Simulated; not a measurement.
GaN (zinc blende, F-43m) at seven volumes, r²SCAN (plane waves, PAW), scaled uniformly. One row is withheld.

```
V (Å³/atom)  P (GPa)  gap on the k-mesh (eV)
-----------  -------  ----------------------
10.350         22.71                    2.80
10.691         13.91                    2.58
11.033          6.41                    2.37
11.374          0.01                    2.17
11.715         -5.44                    1.97
12.056             ?                       ?
12.398        -14.03                    1.59
```

Q: Fit the shown pressures and predict the withheld one.

A: P = (3/2)B₀(x^(7/2) − x^(5/2))[1 + (3/4)(B′ − 4)(x − 1)] with x = (V₀/V)^(2/3). Least squares on the six rows gives V₀ = 11.375 Å³/atom, B₀ = 196 GPa, B′ = 4.31. At V = 12.056, x = 0.9620 and P = -10.06 GPa. The run itself gave -10.08 GPa.

Q: Do the same for the gap.

A: A parabola in y = ln(V/V₀) gives E_g = 2.17 + (-6.7)y + (0)y² eV; at y = 0.0581 that is 1.78 eV. The run gave 1.78 eV.

The r²SCAN relaxation kept the symmetry of its start. Scalar-relativistic: spin–orbit coupling is off unless named, which matters more the heavier the elements.

Potentials: the later of the program's two PAW sets.
